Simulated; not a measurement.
TlBr (CsCl type, Pm-3m), a = b = c = 3.9798 Å, α = β = γ = 90.00°.

Relaxed with PBE+D3(BJ).

Q: Decompose the optical modes at the zone centre into irreducible representations, and say which are infrared and Raman allowed.

A: Point group m-3m: Γ_opt = T1u. Infrared: T1u. Raman: none.

Q: Assign frequencies (DFPT, PBE+D3(BJ) (plane waves, PAW); without the LO–TO term).

A: T1u 38 cm⁻¹.

Symmetry was held in the PBE+D3(BJ) relaxation; phonons on a q-mesh show no instability. Scalar-relativistic: spin–orbit coupling is off unless named, which matters more the heavier the elements.

Potentials: the later of the program's two PAW sets.
